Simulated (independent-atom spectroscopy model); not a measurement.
Model calculation of the specular X-ray reflectivity by Parratt recursion with Névot-Croce roughness and Henke factors; no beam divergence or background; θ is the grazing angle of incidence, not 2θ. Photon energy 8047.8 eV (λ = 1.5406 Å).

Problem. A film of Hf lies on Si (density 2.33 g/cm³, roughness 0.59 nm). What thickness, density and surface roughness give this curve?

(θ (°), log₁₀ R): (0.100, -0.02), (0.150, -0.03), (0.200, -0.04), (0.250, -0.05), (0.300, -0.07), (0.350, -0.09), (0.400, -0.14), (0.450, -0.28), (0.500, -0.82), (0.550, -1.50), (0.600, -1.15), (0.650, -1.42), (0.700, -2.33), (0.750, -2.43), (0.800, -1.96), (0.850, -2.02), (0.900, -2.48), (0.950, -3.86), (1.000, -3.01), (1.050, -2.65), (1.100, -2.72), (1.150, -3.15), (1.200, -4.54), (1.250, -3.82), (1.300, -3.33), (1.350, -3.33), (1.400, -3.65), (1.450, -4.55), (1.500, -4.83), (1.550, -4.06), (1.600, -3.94), (1.650, -4.13), (1.700, -4.70), (1.750, -5.76), (1.800, -4.86), (1.850, -4.59), (1.900, -4.66), (1.950, -5.02), (2.000, -5.75), (2.050, -5.70)

Solution. The curve was made with thickness 15.7 nm, density 13.22 g/cm³ and roughness 0.77 nm. In a fit the fringe spacing fixes the thickness, the fringe contrast, and the critical angle where the film's is the higher one, the density, and the decay at high angle the roughness. Three successive clear minima on this grid, from 1.5° to 2°, give λ/(2Δsin θ) ≈ 18 nm without a refraction correction.
